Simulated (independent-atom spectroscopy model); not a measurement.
# X-ray reflectivity of La / Ni / SrTiO₃

Simulated: specular X-ray reflectivity by Parratt recursion with Névot-Croce roughness and Henke factors; no beam divergence or background; θ is the grazing angle of incidence, not 2θ. Photon energy 8047.8 eV; layers from the top.

```csv
layer,density (g/cm³),thickness (nm),roughness of its top (nm)
La,6,2.84,0.84
Ni,7.81,43.1,0.66
SrTiO₃,5.12,substrate,0.28
```

```
θ (°)  log₁₀ R
 0.07    -0.02
 0.09    -0.03
 0.11    -0.04
 0.13    -0.04
 0.15    -0.05
 0.17    -0.06
 0.19    -0.07
 0.21    -0.08
 0.23    -0.09
 0.25    -0.10
 0.27    -0.11
 0.29    -0.12
 0.31    -0.14
 0.33    -0.16
 0.35    -0.19
 0.37    -0.27
 0.39    -0.88
 0.41    -0.99
 0.43    -1.40
 0.45    -1.25
 0.47    -2.18
 0.49    -1.78
 0.51    -1.72
 0.53    -2.54
 0.55    -2.50
 0.57    -2.10
 0.59    -2.45
 0.61    -4.35
 0.63    -2.67
 0.65    -2.54
 0.67    -3.10
 0.69    -4.04
 0.71    -2.91
 0.73    -2.88
 0.75    -3.55
 0.77    -3.98
 0.79    -3.09
 0.81    -3.06
 0.83    -3.66
 0.85    -4.36
 0.87    -3.27
 0.89    -3.14
 0.91    -3.53
 0.93    -5.07
 0.95    -3.56
 0.97    -3.25
 0.99    -3.41
 1.01    -4.24
 1.03    -4.08
 1.05    -3.45
 1.07    -3.40
 1.09    -3.79
 1.11    -4.82
 1.13    -3.84
 1.15    -3.52
 1.17    -3.64
 1.19    -4.28
 1.21    -4.58
 1.23    -3.82
 1.25    -3.68
```

The reflectivity stays below one half from 0.39° on. Away from its ends the grid shows 11 minima deeper than 0.02 in log₁₀ R, and log₁₀ R is -3.7 at 1.25°.
